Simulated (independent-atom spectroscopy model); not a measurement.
Simulated ion backscattering from a thin film (Rutherford cross sections with L'Ecuyer screening, mean atomic weights, no energy loss or resonances); ideal resolution, and atoms about as light as the ion give no peak. Conditions: 2 MeV ⁴He ions, scattering angle 170°.

Task: Which composition gives this spectrum?

```csv
energy (keV),relative intensity
1527,71.0
1607,100.0
1825,79.4
```

In this model the signal per atom, relative to the largest, is 0.149 for the peak at 1527, 0.210 for the peak at 1607, 1.00 for the peak at 1825.

A. YbCo₂Ge₂
B. YbCo₆Ge₆
C. Yb₂Co₁₂Ge₅
D. YbCoGe₂

Result: B. Assignments: 1527 Co, 1607 Ge, 1825 Yb. Intensity over signal per atom gives Co 71.0/0.149 ≈ 480, Ge 100.0/0.210 ≈ 480, Yb 79.4/1.00 ≈ 79, in the ratio 6 : 6 : 1.
